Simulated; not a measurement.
## Ca2EuMg2PbW2O12: frames of a relaxation, 1 Eu, 2 Ca, 1 Pb on the 4 sites of Eu, cell and atoms relaxed

All numbers are calculated (PBE+U (Eu 6 eV), collinear spin, no spin-orbit coupling; PAW set soft_2, 420 eV, k-mesh 4×4×2), not measured.

Positions in Å and forces in eV/Å; free energies count from the last frame, each frame in a plane-wave basis chosen at its own cell.

```
20
Lattice="0.000 -3.970 3.970 0.000 3.970 3.970 -7.940 0.000 0.000" Properties=species:S:1:pos:R:3:forces:R:3 pbc="T T T" step=1 dE=0.952eV
Eu   -5.963    2.024    1.975   -0.147   -0.248    0.108
Pb   -2.022   -2.001    1.990    0.112    0.159   -0.174
Ca   -1.973    1.987    1.988    0.056   -0.106    0.076
Ca   -5.986   -2.003    1.997   -0.155    0.042   -0.159
Mg   -4.010    3.954    3.962    0.311    0.116    0.153
Mg    0.001   -0.041    3.929   -0.111    0.547    0.279
O    -6.055    3.976    3.940    0.851    0.075   -0.048
O    -2.033    0.002    3.970   -0.450   -0.066    0.075
O    -1.933   -0.026    7.939   -0.069    0.073   -0.088
O    -5.925    0.020    3.987    1.041   -0.178   -0.005
O    -3.934    1.913    3.962   -0.250    0.083   -0.119
O    -0.017   -2.044    3.970    0.070   -0.099   -0.036
O    -3.941   -1.918    3.967   -0.257   -0.195    0.087
O     0.009    2.019    3.977    0.006    0.752    0.010
O    -3.992   -0.014    5.903   -0.030   -0.021   -0.174
O     0.027    0.036    1.935   -0.061   -0.076   -0.706
O    -3.969   -0.013    2.022   -0.230    0.075    0.625
O     0.004   -0.019    6.007   -0.057   -0.081   -0.048
W    -3.962   -0.001    3.977   -0.382    0.045   -0.570
W    -7.958    0.009   -0.024   -0.248   -0.897    0.715
```

```
20
Lattice="0.006 -3.965 3.940 0.010 3.976 3.951 -7.950 -0.003 -0.016" Properties=species:S:1:pos:R:3:forces:R:3 pbc="T T T" step=12 dE=0.000eV
Eu   -5.940    2.007    1.960    0.000    0.003    0.000
Pb   -1.946   -1.943    1.987   -0.001   -0.004    0.002
Ca   -2.061    1.905    1.971   -0.004    0.002   -0.001
Ca   -6.013   -2.076    1.961    0.003    0.001    0.001
Mg   -3.962    3.967    3.947   -0.005    0.000   -0.003
Mg   -0.010   -0.001    3.948    0.003   -0.002    0.001
O    -6.021    4.029    3.593   -0.002   -0.001   -0.001
O    -2.068    0.048    3.585    0.003    0.003    0.000
O    -1.886    0.092    8.205   -0.001    0.001   -0.001
O    -5.894    0.072    4.263    0.002    0.002    0.002
O    -3.938    1.911    3.573    0.005    0.001    0.001
O     0.073   -2.055    3.573   -0.004    0.000   -0.001
O    -3.903   -1.899    4.275    0.003    0.000    0.000
O     0.118    2.067    4.289   -0.002   -0.001    0.000
O    -3.736    0.283    5.816    0.004    0.001    0.000
O     0.257    0.288    1.877   -0.002    0.001   -0.001
O    -4.371   -0.355    2.058    0.004    0.001   -0.001
O    -0.335   -0.400    6.018   -0.002    0.000   -0.001
W    -3.994    0.006    3.933   -0.014   -0.007    0.001
W    -7.935   -0.012   -0.020    0.011    0.000    0.003
```

Caveats: open f or d shells may hold a state above the lowest.

Run time: the PBE+U cell relaxation behind this (20 atoms in its input) needed 96 s of wall time on 8 threads of AMD EPYC 9R45 (Zen 5), with a peak memory of 2.2 GiB. Command: `dft run input.yaml --threads 8 --pin off --max-ram 14336MiB --backend cpu --events-out ev --progress --plain --runs-dir out`. The host was shared with other jobs. The program was a development build.
